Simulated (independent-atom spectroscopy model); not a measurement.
**X-ray reflectivity of Sn / Si**

Simulated: specular X-ray reflectivity by Parratt recursion with Névot-Croce roughness and Henke factors; no beam divergence or background; θ is the grazing angle of incidence, not 2θ. Photon energy 6930.3 eV; layers from the top.

```tsv
layer	density (g/cm³)	thickness (nm)	roughness of its top (nm)
Sn	6.65	1.74	0.12
Si	2.33	substrate	0.58
```

(θ (°), log₁₀ R): (0.100, -0.03), (0.150, -0.05), (0.200, -0.08), (0.250, -0.16), (0.300, -0.84), (0.350, -1.16), (0.400, -1.37), (0.450, -1.54), (0.500, -1.68), (0.550, -1.80), (0.600, -1.90), (0.650, -2.00), (0.700, -2.09), (0.750, -2.18), (0.800, -2.26), (0.850, -2.33), (0.900, -2.41), (0.950, -2.48), (1.000, -2.55), (1.050, -2.62), (1.100, -2.69), (1.150, -2.76), (1.200, -2.83), (1.250, -2.90), (1.300, -2.97), (1.350, -3.03), (1.400, -3.10), (1.450, -3.17), (1.500, -3.23), (1.550, -3.30), (1.600, -3.37), (1.650, -3.43), (1.700, -3.50), (1.750, -3.57), (1.800, -3.64), (1.850, -3.70), (1.900, -3.77), (1.950, -3.84), (2.000, -3.90), (2.050, -3.97)

The reflectivity stays below one half from 0.3° on. Away from its ends the grid shows no minima deeper than 0.02 in log₁₀ R, and log₁₀ R is -4.0 at 2.05°.
